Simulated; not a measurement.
**Bi2Se3: vacancy hop by nudged elastic band**

Input:

```yaml
crystal:
  lattice:
    - [1.63814976, -7.68051758, -3.17e-06]
    - [1.63814976, -3.66555849, -6.74937266]
    - [8.59305166, 3.84025899, 1.7e-06]
  atoms:
    - { symbol: Se, position: [0.20420735, 0.39170664, 0.61925887] }
    - { symbol: Se, position: [0.29458114, 0.10582702, 0.38096332] }
    - { symbol: Se, position: [-0.00251036, 0.0068245, -0.00275861] }
    - { symbol: Bi, position: [0.10541513, 0.1961478, 0.80492219] }
    - { symbol: Se, position: [0.20775361, 0.89890686, 0.61325919] }
    - { symbol: Se, position: [0.29593919, 0.59979226, 0.38103088] }
    - { symbol: Se, position: [0.00052098, 0.50363421, 0.00131398] }
    - { symbol: Bi, position: [0.40403911, 0.79806389, 0.19800894] }
    - { symbol: Bi, position: [0.09887217, 0.69686761, 0.80066939] }
    - { symbol: Se, position: [0.70738992, 0.39588122, 0.62171379] }
    - { symbol: Se, position: [0.79202316, 0.10199898, 0.37773441] }
    - { symbol: Se, position: [0.50221305, 0.00379109, 0.00076739] }
    - { symbol: Bi, position: [0.9015048, 0.29681552, 0.19832328] }
    - { symbol: Bi, position: [0.60312537, 0.20350768, 0.79866772] }
    - { symbol: Se, position: [0.70280299, 0.89716977, 0.6169385] }
    - { symbol: Se, position: [0.795842, 0.60366114, 0.38479901] }
    - { symbol: Se, position: [0.49667868, 0.50081753, 0.00025257] }
    - { symbol: Bi, position: [0.89690026, 0.80035898, 0.19775374] }
    - { symbol: Bi, position: [0.60273883, 0.69759061, 0.8043637] }
kpoints:
  mp_grid: { grid: [2, 2, 2] }
magnetization:
  spin_polarized: false
scf:
  occupations: { method: cold, width: 0.15 }
hamiltonian:
  pseudopotentials: { kind: paw }
  xc: pbe
basis:
  ecutwfc: 420
neb:
  images: 3
  relax_end_points: true
  climbing: true
  f_tol: 0.05
  max_iterations: 40
  order_check: false
  final_atoms:
    - { symbol: Se, position: [0.20420735, 0.39170664, 0.61925887] }
    - { symbol: Se, position: [0.29458114, 0.10582702, 0.38096332] }
    - { symbol: Se, position: [-0.00251036, 0.0068245, -0.00275861] }
    - { symbol: Bi, position: [0.10541513, 0.1961478, 0.80492219] }
    - { symbol: Se, position: [0.20775361, 0.89890686, 0.61325919] }
    - { symbol: Se, position: [0.29593919, 0.59979226, 0.38103088] }
    - { symbol: Se, position: [0.00052098, 0.50363421, 0.00131398] }
    - { symbol: Bi, position: [0.40403911, 0.79806389, 0.19800894] }
    - { symbol: Bi, position: [0.09887217, 0.69686761, 0.80066939] }
    - { symbol: Se, position: [0.70738992, 0.39588122, 0.62171379] }
    - { symbol: Se, position: [0.79202316, 0.10199898, 0.37773441] }
    - { symbol: Se, position: [0.50221305, 0.00379109, 0.00076739] }
    - { symbol: Bi, position: [0.9015048, 0.29681552, 0.19832328] }
    - { symbol: Bi, position: [0.60312537, 0.20350768, 0.79866772] }
    - { symbol: Se, position: [0.70280299, 0.89716977, 0.6169385] }
    - { symbol: Se, position: [0.795842, 0.60366114, 0.38479901] }
    - { symbol: Se, position: [0.49667868, 0.50081753, 0.00025257] }
    - { symbol: Bi, position: [0.40170165, 1.30163355, 0.20163785] }
    - { symbol: Bi, position: [0.60273883, 0.69759061, 0.8043637] }
```

Run with:

```bash
dft run input.yaml --threads 4 --pin off --max-ram 8192MiB --backend cpu --events-out ev --progress --plain --runs-dir out
```

Origin of the cell: a database entry, scaled a little.

The cell is 2×2×1 cells of Bi2Se3 with one Bi taken out; atom 18 (Bi) hops into the empty site, 3.92 Å away before the end points are relaxed. All atoms were shaken by about 0.02 Å first.

Output (shortened):

```
Warning: neb: disabling space-group detection — the band's intermediate images generally break the endpoint symmetry, so no spatial operation reduces the k-mesh or symmetrises the density, ex […]
Pseudopotentials: kind: paw
Pseudopotential: Se, paw, valence charge 16, recommended cutoff 420 eV (normal), Se.paw
Pseudopotential: Bi, paw, valence charge 15, recommended cutoff 420 eV (normal), Bi.paw
Functional definition: PBE
  exchange = pbe_x(kappa = kappa, mu = beta*pi^2/3)
  correlation = pbe_c(beta = beta)
parallel-image band execution: 3 concurrent image workers
NEB image 0
Crystal: 19 atoms, lattice volume = 487.912 Å³
Basis set: ecut = 420 eV, 9553 PW (Γ), exchange–correlation on 108×108×128 points (8 copies of the dense FFT grid, shifted against one another)
Bands: 179, of which v1, the nominal top of the filled ones, is band 149 counted from 1 (148 counted from 0)
[… 6 lines left out …]
Initial density: superposition of atomic densities (neutral atoms: chi_scale 0, normalization atom), corrected by the library's trained network
Functional: x = pbe(κ = 0.804, μ = 0.219515), c = pbe(β = 0.066725)
SCF iter   1: F=—  HF=-152407.180496 eV  Δρ=3.26e-3  dr2=7.73e-2  defer=30
SCF iter   2: F=—  HF=-152407.164748 eV  S|Δr|=    0.00e0  Δρ=1.72e-3  dr2=3.85e-2  defer=30
SCF iter   3: F=—  HF=-152407.160315 eV  S|Δr|=    0.00e0  Δρ=8.23e-4  dr2=1.02e-2  defer=30
[… 4 lines left out …]
SCF iter   8: F=—  HF=-152407.158798 eV  S|Δr|=    0.00e0  Δρ=1.24e-5  dr2=2.19e-6  defer=30
SCF iter   9: F=—  HF=-152407.158798 eV  S|Δr|=    0.00e0  Δρ=5.44e-6  dr2=4.28e-7  defer=30
SCF iter  10: F=-152407.158798 eV  HF=-152407.158798 eV  S|Δr|=    0.00e0  Δρ=1.86e-6  dr2=4.70e-8
NEB iter   1: max|band force component| = 4.680e1 eV/Å  barrier→ = 16.3129 eV  barrier← = 16.3130 eV  Δτ_max = 0.2000 Å  (52 SCF iters)
NEB iter   2: max|band force component| = 1.552e1 eV/Å  barrier→ = 7.0647 eV  barrier← = 7.0648 eV  Δτ_max = 0.1969 Å  (29 SCF iters)
NEB iter   3: max|band force component| = 8.326e0 eV/Å  barrier→ = 4.3587 eV  barrier← = 4.3588 eV  Δτ_max = 0.1923 Å  (27 SCF iters)
NEB iter   4: max|band force component| = 3.186e0 eV/Å  barrier→ = 2.4697 eV  barrier← = 2.4698 eV  Δτ_max = 0.1931 Å  (28 SCF iters)
NEB iter   5: max|band force component| = 1.432e0 eV/Å  barrier→ = 1.6452 eV  barrier← = 1.6454 eV  Δτ_max = 0.1941 Å  (27 SCF iters)
NEB iter   6: max|band force component| = 5.006e-1 eV/Å  barrier→ = 1.3240 eV  barrier← = 1.3241 eV  Δτ_max = 0.1980 Å  (28 SCF iters)
NEB iter   7: max|band force component| = 2.270e0 eV/Å  barrier→ = 3.0316 eV  barrier← = 3.0317 eV  Δτ_max = 0.0978 Å  (28 SCF iters)
NEB iter   8: max|band force component| = 1.166e0 eV/Å  barrier→ = 1.6496 eV  barrier← = 1.6497 eV  Δτ_max = 0.1957 Å  (27 SCF iters)
NEB iter   9: max|band force component| = 9.745e-1 eV/Å  barrier→ = 1.2216 eV  barrier← = 1.2217 eV  Δτ_max = 0.1946 Å  (29 SCF iters)
NEB iter  10: max|band force component| = 4.306e-1 eV/Å  barrier→ = 1.1004 eV  barrier← = 1.1005 eV  CI = image 2  Δτ_max = 0.1990 Å  (27 SCF iters)
[… 10 lines left out …]
NEB iter  21: max|band force component| = 4.125e-1 eV/Å  barrier→ = 0.6481 eV  barrier← = 0.6482 eV  CI = image 2  Δτ_max = 0.0501 Å  (22 SCF iters)
NEB iter  22: max|band force component| = 2.244e-1 eV/Å  barrier→ = 0.6304 eV  barrier← = 0.6305 eV  CI = image 2  Δτ_max = 0.1000 Å  (22 SCF iters)
NEB iter  23: max|band force component| = 1.544e-1 eV/Å  barrier→ = 0.6292 eV  barrier← = 0.6294 eV  CI = image 2  Δτ_max = 0.1002 Å  (24 SCF iters)
NEB iter  24: max|band force component| = 2.517e-1 eV/Å  barrier→ = 0.6307 eV  barrier← = 0.6309 eV  CI = image 2  Δτ_max = 0.1006 Å  (26 SCF iters)
NEB iter  25: max|band force component| = 1.307e-1 eV/Å  barrier→ = 0.6319 eV  barrier← = 0.6320 eV  CI = image 2  Δτ_max = 0.0515 Å  (24 SCF iters)
NEB iter  26: max|band force component| = 6.363e-2 eV/Å  barrier→ = 0.6324 eV  barrier← = 0.6325 eV  CI = image 2  Δτ_max = 0.0871 Å  (22 SCF iters)
NEB iter  27: max|band force component| = 7.017e-2 eV/Å  barrier→ = 0.6376 eV  barrier← = 0.6377 eV  CI = image 2  Δτ_max = 0.0438 Å  (25 SCF iters)
NEB iter  28: max|band force component| = 6.607e-2 eV/Å  barrier→ = 0.6394 eV  barrier← = 0.6396 eV  CI = image 2  Δτ_max = 0.0262 Å  (22 SCF iters)
NEB iter  29: max|band force component| = 6.290e-2 eV/Å  barrier→ = 0.6370 eV  barrier← = 0.6371 eV  CI = image 2  Δτ_max = 0.0439 Å  (20 SCF iters)
NEB iter  30: max|band force component| = 4.748e-2 eV/Å  barrier→ = 0.6347 eV  barrier← = 0.6348 eV  CI = image 2  Δτ_max = 0.0000 Å  (22 SCF iters)
--- NEB band (5 images, 30 band iterations, 787 SCF iterations, 111 more in tests of the images' electronic states and relaxations of end points) ---
  forward barrier  = 0.634703 eV
  backward barrier = 0.634824 eV
  lagrangian_above_aufbau_ev (what the smearing adds, to first order; not taken off the barriers): saddle image -0.012553 eV, end points +0.005269 and +0.003982 eV
  climbing image's point = of an order that was not read
  energies are F+E_penalty+E_count in eV, relative to image 0
  image     s (Å)  Δ vs image 0  max|band force component| (eV/Å)
      0    0.0000      0.000000                                 —
      1    1.5780      0.272385                          8.343e-3
  *   2    3.1559      0.634703                          4.748e-2
      3    5.2653      0.260331                          1.644e-2
      4    7.3745     -0.000122                                 —
```

The converged band:

```
image  path over all atoms (Å)  ΔF (eV)  Bi x      y  z (Å)
    0                     0.00    0.000  4.63  -9.08  -5.41
    1                     1.58    0.272  4.80  -8.79  -5.98
    2                     3.16    0.635  4.90  -8.27  -6.76
    3                     5.27    0.260  4.78  -7.37  -8.28
    4                     7.37    0.000  4.63  -7.07  -8.78
```

Highest image (2), forces in eV/Å:

```xyz
19
Lattice="1.638 -7.681 0.000 1.638 -3.666 -6.749 8.593 3.840 0.000" Properties=species:S:1:pos:R:3:forces:R:3 pbc="T T T" image=2
Se    6.238   -0.459   -2.644   -0.003    0.004   -0.001
Se    3.773   -1.809   -0.723    0.000    0.001    0.000
Se    0.037    0.212    0.045    0.022    0.034    0.003
Bi    7.354    1.762   -1.364   -0.002   -0.005   -0.013
Se    7.222   -2.695   -5.934   -0.006    0.015   -0.016
Se    4.281   -2.467   -4.397    0.031   -0.035    0.027
Se    0.970   -2.047   -3.295   -0.013    0.011   -0.003
Bi    3.645   -4.966   -5.271   -0.007    0.006    0.001
Bi    8.215   -0.389   -4.684   -0.010   -0.008   -0.004
Se    6.244   -3.896   -3.165   -0.028    0.043   -0.048
Se    5.824   -5.340   -1.245   -0.008   -0.022    0.027
Se    0.502   -3.772    0.113    0.013    0.002    0.001
Bi    3.872   -7.599   -2.106    0.007   -0.016    0.005
Bi    7.941   -2.193   -1.353    0.002   -0.007   -0.006
Se    8.027   -6.341   -5.867    0.000   -0.002   -0.003
Se    5.405   -7.030   -4.328   -0.001   -0.017   -0.036
Se    1.818   -5.593   -3.050   -0.003    0.003    0.003
Bi    4.903   -8.271   -6.759   -0.027    0.001    0.046
Bi    9.114   -4.190   -4.378    0.034   -0.008    0.017
```

Barrier of this path: 0.63 eV forwards, 0.63 eV backwards, after 30 band iterations.

Caveats: no moments, though an odd count or open d shells may carry them; no spin-orbit coupling, though heavy elements are present; the k mesh is coarse if the cell is a metal; a small cell with a neutral vacancy and no spin, whose shape can make like sites unlike; the cell is held at a rescaled volume, and strain moves barriers; the hop was drawn among near neighbours and need not be the easiest path; few images and a loose tolerance, and neither the top nor the ends were tested for their order.

The run took 16 min on 4 threads of Intel(R) Xeon(R) 6975P-C (Granite Rapids), with other jobs on the host, peak memory 3.3 GiB, from the program's own first density.
